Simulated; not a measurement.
## Si (space group Cmcm): frozen-phonon scan

Si (space group Cmcm)

```
CELL_PARAMETERS angstrom
      1.90036    -5.31985     0.00000
      1.90036     5.31985     0.00000
      0.00000     0.00000    12.57001
ATOMIC_POSITIONS crystal
  Si 0.75704 0.24296 0.44499
  Si 0.24296 0.75704 0.55501
  Si 0.24296 0.75704 0.94499
  Si 0.75704 0.24296 0.05501
  Si 0.42874 0.57126 0.65722
  Si 0.57126 0.42874 0.34278
  Si 0.57126 0.42874 0.15722
  Si 0.42874 0.57126 0.84278
  Si 0.97112 0.02888 0.40927
  Si 0.02888 0.97112 0.59073
  Si 0.02888 0.97112 0.90927
  Si 0.97112 0.02888 0.09073
```

The atoms are displaced by Q × the pattern below (from a DFPT mode at Γ, largest move 1; Q in Å), at fixed cell.

```csv
atom,x,y,z
Si1,0.046,0.000,0.000
Si2,-0.046,0.000,0.000
Si3,0.046,0.000,0.000
Si4,-0.046,0.000,0.000
Si5,-1.000,0.000,0.000
Si6,1.000,0.000,0.000
Si7,-1.000,0.000,0.000
Si8,1.000,0.000,0.000
Si9,0.961,0.000,0.000
Si10,-0.961,0.000,0.000
Si11,0.961,0.000,0.000
Si12,-0.961,0.000,0.000
```

All values below come from LDA (plane waves to 420 eV, PAW, scalar-relativistic). k mesh 8×8×2 (Γ-centred), Fermi-Dirac smearing 0.05 eV. E stands for the smeared free energy. Compression counts positive. Si was relaxed with its symmetry unable to fall. This structure of Si comes from the Materials Project and wasn't matched to a measured cell, so whether it has been observed is unchecked; the measured ambient cells at hand have space group No. 227. ΔE is measured from the undisplaced structure.

| Q (Å) | ΔE (meV/cell) | −dE/dQ from forces (eV/Å) | P (GPa) |
|---|---|---|---|
| -0.180 | 175.6 | 2.123 | -0.57 |
| -0.150 | 118.5 | 1.689 | -0.41 |
| -0.120 | 73.9 | 1.292 | -0.27 |
| -0.090 | 40.6 | 0.930 | -0.15 |
| -0.060 | 17.7 | 0.600 | -0.07 |
| -0.030 | 4.4 | 0.293 | -0.02 |
| 0.000 | 0.0 | 0.000 | 0.00 |
| 0.030 | 4.4 | -0.293 | -0.02 |
| 0.060 | 17.7 | -0.600 | -0.07 |
| 0.090 | 40.6 | -0.930 | -0.15 |
| 0.120 | 73.9 | -1.292 | -0.27 |
| 0.150 | 118.5 | -1.689 | -0.41 |
| 0.180 | 175.6 | -2.123 | -0.57 |

What the scan shows:

The energy at Q = 0.180 Å is 175.6 meV/cell. Space group of the distorted cell: C2/c (No. 15), lowered from Cmcm. Symmetry of the curve: even: the same for both signs. Shape of the curve: a single well with its minimum at or next to zero displacement. Harmonic wavenumber from the curvature (finite differences): 110 cm⁻¹. Wavenumber by perturbation theory (DFPT, on the same k mesh): 110 cm⁻¹.

The 13 points together took very roughly 4 core-minutes.

(For displaced atoms, the force is minus the slope of the energy, and its curvature is a force constant, which sets phonon frequencies.)
